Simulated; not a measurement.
# PH3O4: Electric field gradients

The cell is a Materials Project structure (computed, not necessarily an observed phase), taken as it stands.

```xyz
32
Lattice="5.7479 0.0000 0.0000 0.0000 4.7322 0.0000 -1.1620 0.0000 11.4358" Properties=species:S:1:pos:R:3 pbc="T T T"
H     2.5894    4.0939    3.6957
H     2.5775    1.7278    2.0222
H     1.9965    0.6383    7.7400
H     2.0084    3.0044    9.4136
H     0.3925    0.0353    3.7610
H     4.7744    2.4015    1.9569
H     4.1934    4.6969    7.6747
H    -0.1885    2.3308    9.4789
H     3.6380    2.7242    5.1718
H     1.5289    0.3581    0.5461
H     0.9479    2.0081    6.2640
H     3.0569    4.3742   10.8897
P     4.1293    0.8925    4.1275
P     1.0376    3.2586    1.5904
P     0.4566    3.8397    7.3083
P     3.5483    1.4736    9.8453
O     3.8379    1.5234    2.7936
O     1.3290    3.8895    2.9243
O     0.7480    3.2088    8.6422
O     3.2569    0.8427    8.5115
O     3.4259    4.2461    4.2680
O     1.7410    1.8800    1.4499
O     1.1600    0.4861    7.1677
O     2.8449    2.8522    9.9859
O    -0.1143    0.6685    4.3689
O     5.2812    3.0346    1.3490
O     4.7002    4.0637    7.0669
O    -0.6953    1.6976   10.0868
O     3.6402    1.7516    5.3229
O     1.5267    4.1177    0.3949
O     0.9457    2.9806    6.1128
O     3.0592    0.6145   11.0408
```

Atom numbers follow the list; atoms alike are taken as one site, whose name carries the number of the first.

The numbers come from a DFT calculation (r2SCAN, plane waves and PAW, scalar-relativistic, 500 eV cutoff, Γ-centred 4×5×2 k-points, Fermi–Dirac smearing 0.02 eV).

V_zz is the principal component of the electric field gradient with the largest magnitude, η = (V_xx − V_yy)/V_zz and C_Q = eQV_zz/h. Directions are in the Cartesian axes of the cell vectors above, for the atom listed; none is given where the gradient is under 0.02 or η is above 0.95.

```csv
site,first atom,first shell,V_zz (10²¹ V/m²),η,"direction of V_zz (x, y, z)"
H1,1,1 O at 1.02 Å; also 1 O at 1.49 Å,2.06,0.13,0.82 0.15 0.55
H5,5,1 O at 1.01 Å; also 1 O at 1.53 Å,2.36,0.14,-0.50 0.63 0.60
H9,9,1 O at 0.98 Å; also 1 O at 1.78 Å,3.37,0.08,-0.01 0.99 -0.13
P,13,4 O at 1.50–1.55 Å,-1.52,0.73,0.47 -0.47 0.74
O17,17,1 P at 1.50 Å; also 2 H at 1.49–1.53 Å,8.73,0.43,0.20 -0.43 0.88
O21,21,"1 H at 1.02 Å, 1 P at 1.55 Å; also 1 H at 1.78 Å",11.29,0.83,0.71 0.66 0.23
O25,25,"1 H at 1.01 Å, 1 P at 1.54 Å, angle 119°",11.78,0.67,0.88 -0.43 -0.22
O29,29,"1 H at 0.98 Å, 1 P at 1.55 Å, angle 115°",12.81,0.72,-0.18 0.92 0.34
```

At H1, H5 and H9 V_zz points along its bond to O (within 2°) in each case. At O17 V_zz points along its bond to P (within 2°).

The run behind this (32 atoms in its input) took 1.8 min (wall time) on one thread of Arm Neoverse V2. Launch command: `dft run input.yaml --threads 1 --pin off --max-ram 2560MiB --backend cpu --events-out ev --progress --plain --runs-dir out`. The host was shared, and the program was a development build.
